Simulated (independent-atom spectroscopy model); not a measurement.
**Microprobe k-ratios of CsMgAsH₁₂O₁₀**

Material: CsMgAsH₁₂O₁₀, density 2.582 g/cm³ (from a DFT-relaxed cell). k-ratios are calculated against notional pure-element standards by Monte Carlo with 8000 tracks; absorption is included, secondary fluorescence is not, and H to Be give no line. Absorption of lines under 1 keV comes from tables that are poor there, so their k-ratios are uncertain by tens of per cent; lines near an edge of the matrix are ill-defined too.

Beam 10 keV at normal incidence, take-off angle 40°.

| line | mass share (%) | k-ratio | k / mass fraction | escaping fraction | mean depth (nm) |
| --- | --- | --- | --- | --- | --- |
| Cs Lα | 32.9 | 0.235 | 0.71 | 0.98 | 230 |
| Mg Kα | 6.0 | 0.0451 | 0.75 | 0.67 | 310 |
| As Lα | 18.5 | 0.123 | 0.66 | 0.69 | 310 |
| O Kα | 39.6 | 0.225 | 0.57 | 0.42 | 330 |

Run: 0.41 s of CPU time on 1 thread of Intel(R) Xeon(R) Processor @ 2.60GHz (shared host), peak memory 0.87 GiB. The time includes the standards where they had not yet been cached.
